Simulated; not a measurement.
Si in space group R-3m (No. 166; Si on 6c, Si on 6c, Si on 6c) at seven volumes, plane-wave PAW PBEsol, shape and atoms relaxed at each. One row is withheld.

```json
[
 {"V (Å³/atom)": "18.228", "P (GPa)": "?", "gap on the k-mesh (eV)": "?"},
 {"V (Å³/atom)": "18.829", "P (GPa)": "6.61", "gap on the k-mesh (eV)": "0.25"},
 {"V (Å³/atom)": "19.430", "P (GPa)": "3.05", "gap on the k-mesh (eV)": "0.32"},
 {"V (Å³/atom)": "20.031", "P (GPa)": "0.00", "gap on the k-mesh (eV)": "0.38"},
 {"V (Å³/atom)": "20.632", "P (GPa)": "-2.61", "gap on the k-mesh (eV)": "0.44"},
 {"V (Å³/atom)": "21.233", "P (GPa)": "-4.83", "gap on the k-mesh (eV)": "0.49"},
 {"V (Å³/atom)": "21.834", "P (GPa)": "-6.72", "gap on the k-mesh (eV)": "0.53"}
]
```

Fit the shown pressures and predict the withheld one.

P = (3/2)B₀(x^(7/2) − x^(5/2))[1 + (3/4)(B′ − 4)(x − 1)] with x = (V₀/V)^(2/3). Least squares on the six rows gives V₀ = 20.030 Å³/atom, B₀ = 93.7 GPa, B′ = 4.26. At V = 18.228, x = 1.0649 and P = 10.80 GPa. The run itself gave 10.77 GPa.

Do the same for the gap.

A parabola in y = ln(V/V₀) gives E_g = 0.38 + (2.0)y + (-3)y² eV; at y = -0.0943 that is 0.17 eV. The run gave 0.17 eV.

The start of the workflow was typed in or built on a structure type; neither database checked (COD, Materials Project) lists it. It is not the phase usual at ambient conditions (space group No. 227). The cell was relaxed with PBEsol under the symmetry of its start; of distortions, only those at the zone centre were tested.

Potentials: the later of the program's two PAW sets.
